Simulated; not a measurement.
Given:

Cs2O:
```cif
data_Cs2O
_chemical_formula_sum 'Cs2 O1'
_space_group_name_H-M_alt 'P 1'
_space_group_IT_number 1
_cell_length_a 7.32198
_cell_length_b 7.32198
_cell_length_c 7.32198
_cell_angle_alpha 32.599
_cell_angle_beta 32.599
_cell_angle_gamma 32.599
loop_
_space_group_symop_operation_xyz
  'x, y, z'
loop_
_atom_site_label
_atom_site_type_symbol
_atom_site_fract_x
_atom_site_fract_y
_atom_site_fract_z
_atom_site_occupancy
Cs1 Cs 0.26076 0.26076 0.26076 1
Cs2 Cs 0.73924 0.73924 0.73924 1
O1 O 0.00000 0.00000 0.00000 1
```

This is the PBEsol-relaxed structure.

Q: All from PBEsol (plane waves, PAW), unless another level is named. Estimate the formation energy from the elements (no fitted shifts).

A: -1.04 eV/atom.

Q: Give the band gap.

A: 0.93 eV (indirect).

Q: Give the electron effective mass.

A: 0.34, 0.34, 0.41 mₑ (principal values).

Q: And the conduction-band minimum?

A: at Γ.

Q: Predict the valence-band maximum.

A: at L.

Space group R-3m. Its axis ratio c/a = 5.06 departs by over 6 % from that of the usual cell of this phase: another minimum, or an error of the functional. The cell was relaxed with PBEsol under the symmetry of its start; whether a distortion lowers the energy is not shown. The references are the lowest solids computed at this level, not always the standard phases (solids in place of the gases). Scalar-relativistic: spin–orbit coupling is off unless named, which matters more the heavier the elements.

Potentials: the later of the program's two PAW sets.
